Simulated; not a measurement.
SrZn$_{2}$Sb$_{2}$ in space group P-3m1 (No. 164; Zn on 2d, Sr on 1a, Sb on 2d) at seven volumes, the unnamed program at the PBE level (PAW), shape and atoms relaxed at each. One row is withheld.

```json
[
 {"V (Å³/atom)": "25.366", "P (GPa)": "4.87"},
 {"V (Å³/atom)": "26.202", "P (GPa)": "2.98"},
 {"V (Å³/atom)": "27.038", "P (GPa)": "1.37"},
 {"V (Å³/atom)": "27.874", "P (GPa)": "0.00"},
 {"V (Å³/atom)": "28.710", "P (GPa)": "-1.16"},
 {"V (Å³/atom)": "29.547", "P (GPa)": "-2.15"},
 {"V (Å³/atom)": "30.383", "P (GPa)": "?"}
]
```

Question: Fit the shown pressures and predict the withheld one.

Answer: P = (3/2)B₀(x^(7/2) − x^(5/2))[1 + (3/4)(B′ − 4)(x − 1)] with x = (V₀/V)^(2/3). Least squares on the six rows gives V₀ = 27.876 Å³/atom, B₀ = 42.0 GPa, B′ = 4.38. At V = 30.383, x = 0.9442 and P = -3.00 GPa. The run itself gave -2.99 GPa.

The workflow started from an entry of the Crystallography Open Database (COD). Its standing as an ambient phase is unchecked. The cell was relaxed with PBE under the symmetry of its start; its stability against distortions is not shown here. Spin–orbit coupling is left out wherever it is not named.

Potentials: the later of the program's two PAW sets.
